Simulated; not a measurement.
This run works on a generated trial structure, not on a known crystal.

Input and command of a plane-wave DFT calculation:

```yaml
crystal:
  lattice:
    - [2.7798324278, 0.0, 0.0]
    - [0.0295381479, 4.1407827696, 0.0]
    - [0.0985136553, 0.0776810847, 6.9648488804]
  atoms:
    - { symbol: Co, position: [0.5751161624, 0.5861847784, 0.9330223806] }
    - { symbol: Co, position: [0.5891102051, 0.5815191501, 0.5633417866] }
    - { symbol: Si, position: [0.1732789747, 0.5814606429, 0.2503793109] }
    - { symbol: Si, position: [0.5554173247, 0.0875212029, 0.7514043419] }
    - { symbol: W, position: [0.0465536576, 0.0848759693, 0.0628445444] }
    - { symbol: W, position: [0.0605236755, 0.0784382564, 0.4390076357] }
basis:
  ecutwfc: 420
kpoints:
  mp_grid: { grid: [6, 4, 4] }
hamiltonian:
  xc: pbe
scf:
  occupations: { method: gaussian, width: 0.1 }
  lower_state_search: "off"
output:
  forces: true
  stress: true
  eigenvalues: true
relax:
  adjacent_minimum: "off"
  f_tol: 0.04
  max_steps: 70
  cell: { stress_tol: 0.4 }
```

```bash
dft run input.yaml --threads 1 --pin off --max-ram 2560MiB --backend cpu --events-out ev --progress --plain --runs-dir out
```

Processor: Intel(R) Xeon(R) Platinum 8259CL CPU @ 2.50GHz (Skylake/Cascade Lake), 1 thread, on a host shared with other jobs.

**Question.** How long does it run, and how much memory does it take?

**Answer.** About 3.3 min, peak memory 0.49 GiB. It solves 42 bands at 52 k points (after reduction by symmetry) with about 1543 plane waves (on the last cell), in 80 SCF iterations over 11 ionic steps.
